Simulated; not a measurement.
How the vibrations of Al3Cu2 change with volume

The calculation used DFT LDA, scalar-relativistic, plane waves, PAW. Cutoff 420 eV, 12×12×8 k-points (Γ-centred), Fermi-Dirac smearing of 0.15 eV. No spin polarisation. Phonons by linear response, acoustic sum rule imposed.

Equilibrium structure at this level:
```
Al Cu
1.0
     4.05811    0.00000    0.00000
    -2.02906    3.51443    0.00000
     0.00000    0.00000    4.93523
Al Cu
3 2
Direct
  0.00000 0.00000 0.00000
  0.33333 0.66667 0.35108
  0.66667 0.33333 0.64892
  0.33333 0.66667 0.84202
  0.66667 0.33333 0.15798
```

In a metal, frequencies depend on the k mesh and the smearing, soft modes most.

Cells at 0.98 and 1.02 times the equilibrium volume were relaxed in shape and atoms as far as symmetry leaves them free; γ = −d ln ν / d ln V, modes matched by rank.

Question: Give the optical frequencies at Γ (cm⁻¹) at the three volumes and the mode Grüneisen parameters.

Answer:
```
0.98 V    V  1.02 V     γ  degeneracy
   134  126     120  2.78           2
   164  157     151  2.08           1
   195  189     184  1.45           1
   213  205     197  1.92           2
   288  277     267  1.93           2
   340  327     315  1.95           2
   341  329     317  1.88           1
   375  362     349  1.78           1
```

Question: What pressures hold the two strained cells, and what bulk modulus follows?

Answer: 2.53 GPa at 0.98 V and -2.26 GPa at 1.02 V, so B = −dP/d ln V ≈ 120 GPa.

Wall time of the runs, where recorded: LDA fixed-volume relaxation (2 runs, 5 atoms), 9.9 to 10 s each on 2 threads; LDA cell relaxation (5 atoms), 67 s on one thread; LDA phonon run (3 runs), 73 s to 5 min each on 2 threads. They ran on various AMD EPYC and Arm Neoverse processors. This isn't a like-for-like benchmark. The hosts were shared, and the program was a development build.
